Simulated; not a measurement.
Yb:
```
Yb
1.0
    0.00000     2.58857     2.58857
    2.58857     0.00000     2.58857
    2.58857     2.58857     0.00000
Yb
1
Cartesian
  0.00000   0.00000   0.00000
```

Relaxed with r²SCAN+D4. Special points in fractions of this cell's reciprocal vectors: Γ (0.000, 0.000, 0.000); X (0.500, 0.000, 0.500); U (0.625, 0.250, 0.625); K (0.375, 0.375, 0.750); L (0.500, 0.500, 0.500); W (0.500, 0.250, 0.750).

Task: List the band energies nearest the Fermi level at these points for plane-wave PAW r²SCAN+D4.

Result: In eV from the Fermi level; about four levels below and three above (degenerate sets whole), none deeper than 8.9 eV; points with the same levels are listed once.

| k | below | above |
|---|---|---|
| Γ | -0.39 -0.39 -0.39 -0.33 -0.33 -0.33 | 3.22 3.22 3.22 |
| X | -0.40 -0.32 -0.32 -0.30 | 0.13 1.83 7.15 |
| U | -0.39 -0.31 -0.30 -0.18 | 0.17 1.32 4.95 |
| L | -0.41 -0.33 -0.31 -0.31 | 0.33 2.94 2.94 |
| W | -0.37 -0.37 -0.30 -0.03 | 0.86 0.86 3.32 |

Space group Fm-3m (fcc (Cu type)). The cell was relaxed with r²SCAN+D4 under the symmetry of its start. The workflow began spin-polarised and lost its moments. The levels are those of the non-magnetic state, with a nearly full 4f shell. The volume lies over 15 % below that of the usual cell of this phase: another minimum, or an error of the functional. The 4f shell is in the valence. No Hubbard U is applied. The pairwise dispersion correction was not fitted to metals. Scalar-relativistic: spin–orbit coupling is off unless named, which matters more the heavier the elements.

Potentials: the later of the program's two PAW sets.
